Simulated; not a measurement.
A starting guess for MoPd:

```
CELL_PARAMETERS angstrom
      1.55663    -4.73324     0.00000
      1.55663     4.73324     0.00000
      0.00000     0.00000     3.90681
ATOMIC_POSITIONS crystal
  Mo 0.63900 0.36100 0.25000
  Pd 0.91800 0.08200 0.25000
  Mo 0.36100 0.63900 0.75000
  Pd 0.08200 0.91800 0.75000
```

What pressure and largest force component does plane-wave PAW r²SCAN find here?

32.3 GPa and 2.83 eV/Å.

Cell and atoms are relaxed under the start's symmetry. What changes?

The volume grows by 5.0 % and the energy changes by -717 meV/atom; space group Cmcm. Structure at the end of this first relaxation, on a coarse k-mesh:
```
CELL_PARAMETERS angstrom
      1.31821    -5.29997     0.00000
      1.31821     5.29997     0.00000
      0.00000     0.00000     4.32601
ATOMIC_POSITIONS crystal
  Mo 0.67529 0.32471 0.25000
  Pd 0.93125 0.06875 0.25000
  Mo 0.32471 0.67529 0.75000
  Pd 0.06875 0.93125 0.75000
```

The start of the workflow was typed in or built on a structure type; neither database checked (COD, Materials Project) lists it. Its standing as an ambient phase is unchecked. The r²SCAN relaxation kept the symmetry of its start; whether a distortion lowers the energy is not shown. No spin polarisation was allowed.

Potentials: the earlier of the program's two PAW sets. The files were generated under PBE; for other functionals the program regenerates the frozen cores, and for LDA and PBEsol the local potential too.
